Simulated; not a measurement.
Nb$_{3}$Al (A15, Cr3Si type)

```
Nb3Al
1.0
    5.14348     0.00000     0.00000
    0.00000     5.14348     0.00000
    0.00000     0.00000     5.14348
Al Nb
2 6
Direct
  0.00000   0.00000   0.00000
  0.50000   0.50000   0.50000
  0.25000   0.00000   0.50000
  0.75000   0.00000   0.50000
  0.50000   0.75000   0.00000
  0.50000   0.25000   0.00000
  0.00000   0.50000   0.75000
  0.00000   0.50000   0.25000
```

This relaxed cell (volume V₀) is scaled evenly in all directions, its shape held. Symmetry pins the atoms to their sites.

Calculation: PBEsol (plane waves to 420 eV, PAW, scalar-relativistic). k mesh 9×9×9 (Γ-centred), Fermi-Dirac smearing 0.05 eV. The energy includes the smearing's −TS. Compression counts positive. Nb3Al is run without spin polarisation. Nb3Al was relaxed with its symmetry unable to fall. This structure of Nb3Al comes from the Materials Project and wasn't matched to a measured cell, so whether it has been observed is unchecked. The zero of ΔE is the relaxed starting cell. The last digit holds for this mesh only.

```json
[
 {"V (Å³/atom)": "15.308", "ΔE (meV/atom)": "withheld"},
 {"V (Å³/atom)": "15.592", "ΔE (meV/atom)": "72.7"},
 {"V (Å³/atom)": "15.875", "ΔE (meV/atom)": "45.2"},
 {"V (Å³/atom)": "16.159", "ΔE (meV/atom)": "24.7"},
 {"V (Å³/atom)": "16.442", "ΔE (meV/atom)": "10.6"},
 {"V (Å³/atom)": "16.726", "ΔE (meV/atom)": "2.6"},
 {"V (Å³/atom)": "17.009", "ΔE (meV/atom)": "0.0"},
 {"V (Å³/atom)": "17.293", "ΔE (meV/atom)": "2.5"},
 {"V (Å³/atom)": "17.576", "ΔE (meV/atom)": "9.5"},
 {"V (Å³/atom)": "17.860", "ΔE (meV/atom)": "20.9"},
 {"V (Å³/atom)": "18.143", "ΔE (meV/atom)": "36.1"},
 {"V (Å³/atom)": "18.426", "ΔE (meV/atom)": "55.0"},
 {"V (Å³/atom)": "18.710", "ΔE (meV/atom)": "77.1"}
]
```

Task: Fit a third-order Birch-Murnaghan form (E₀, V₀, B₀, B₀′ free) to the given rows and predict ΔE at V = 15.308.

Result: Least squares on the 12 given rows: ΔE = E₀ + (9V₀B₀/16)·y²·[2 + (B₀′ − 4)y], y = (V₀/V)^(2/3) − 1, with V₀ = 17.009 Å³/atom, B₀ = 170.6 GPa (160.2 GPa = 1 eV/Å³; the term in eV is multiplied by 1000), B₀′ = 4.05, E₀ = 0.01 meV/atom; root-mean-square residual 0.04 meV/atom. At 15.308 the fit gives 108.1 meV/atom; the calculation gives 107.9 meV/atom, so the extrapolation is off by 0.2 (+0.2 %). For the pressure the fit gives 22.3 GPa against the computed 22.2 GPa.

(A scan under strain: stresses follow from slopes of the energy per volume, elastic moduli from its curvatures.)
